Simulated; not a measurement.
BN in space group P6_3mc (No. 186; B on 2a, B on 2b, N on 2a, N on 2b) at seven volumes, LDA in a plane-wave PAW code, shape and atoms relaxed at each. One row is withheld.

| V (Å³/atom) | P (GPa) | gap on the k-mesh (eV) |
|---|---|---|
| 5.228 | 44.99 | 5.67 |
| 5.400 | ? | ? |
| 5.573 | 12.93 | 5.54 |
| 5.745 | -0.01 | 5.48 |
| 5.918 | -11.27 | 5.41 |
| 6.090 | -21.07 | 5.35 |
| 6.262 | -29.60 | 5.28 |

Q: Fit the shown pressures and predict the withheld one.

A: P = (3/2)B₀(x^(7/2) − x^(5/2))[1 + (3/4)(B′ − 4)(x − 1)] with x = (V₀/V)^(2/3). Least squares on the six rows gives V₀ = 5.745 Å³/atom, B₀ = 402 GPa, B′ = 3.64. At V = 5.400, x = 1.0422 and P = 27.86 GPa. The run itself gave 27.83 GPa.

Q: Do the same for the gap.

A: A parabola in y = ln(V/V₀) gives E_g = 5.48 + (-2.2)y + (-1)y² eV; at y = -0.0619 that is 5.61 eV. The run gave 5.61 eV.

A made-up cell: these elements were put on the sites of a structure type. Its sites differ from those of the usual phase in this space group: another stacking or structure type. The LDA relaxation kept the symmetry of its start; phonons on a q-mesh show no instability.

Potentials: the later of the program's two PAW sets.
